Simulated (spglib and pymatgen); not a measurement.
The cell below is in an arbitrary setting: basis, origin, orientation and order of atoms are not standard.

```cif
data_Ti3
_chemical_formula_sum 'Ti3'
_space_group_name_H-M_alt 'P 1'
_space_group_IT_number 1
_cell_length_a 5.37108
_cell_length_b 4.56737
_cell_length_c 5.37108
_cell_angle_alpha 115.162
_cell_angle_beta 94.858
_cell_angle_gamma 31.749
loop_
_space_group_symop_operation_xyz
  'x, y, z'
loop_
_atom_site_label
_atom_site_type_symbol
_atom_site_fract_x
_atom_site_fract_y
_atom_site_fract_z
_atom_site_occupancy
Ti1 Ti 0.22046 0.74324 0.89318 1
Ti2 Ti 0.05379 0.24324 0.55985 1
Ti3 Ti 0.88713 0.74324 0.22652 1
```

### Question
Find the space group, the conventional cell and the occupied Wyckoff positions.

### Answer
Hexagonal, point group 6/mmm, Pearson symbol hP3; the primitive cell holds 3 atoms. Sites, in one of the equivalent choices of origin:

Space group P6/mmm (No. 191); a = 4.567 Å, b = 4.567 Å, c = 2.826 Å, α = 90.00°, β = 90.00°, γ = 120.00°

```json
[
 {"atom": "Ti", "site": "1a", "symmetry": "6/mmm", "x": "0.0000", "y": "0.0000", "z": "0.0000"},
 {"atom": "Ti", "site": "2d", "symmetry": "-6m2", "x": "0.3333", "y": "0.6667", "z": "0.5000"}
]
```

Structure: Materials Project mp-72, relaxed with DFT. (spglib and pymatgen; tolerance 0.01 Å.)
